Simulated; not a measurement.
According to plane-wave PAW PBE, YTiGe in the tetragonal phase (P4/nmm; Y on 2c, Ti on 2a, Ge on 2c) relaxes to a = 4.062 Å, c = 7.687 Å. Its formation energy from the elements is -0.72 eV/atom, with no fitted shifts.

Electronic character: metallic (no gap). The magnetic state found is ferrimagnetic. The net moment is 0.08 μB per atom.

The workflow started from a Materials Project entry (that database holds measured and hypothetical structures alike); the Crystallography Open Database files this formula in space group No. 129, but the cells were not matched. Its standing as an ambient phase is unchecked. Symmetry was held in the PBE relaxation, as lowered by the spin order; its stability against distortions is not shown here. Spin order of the final state: ferrimagnetic, the only order run, not a proven ground state. The references are the lowest solids computed at this level, not always the standard phases. Spin–orbit coupling is left out wherever it is not named.

Potentials: the later of the program's two PAW sets.
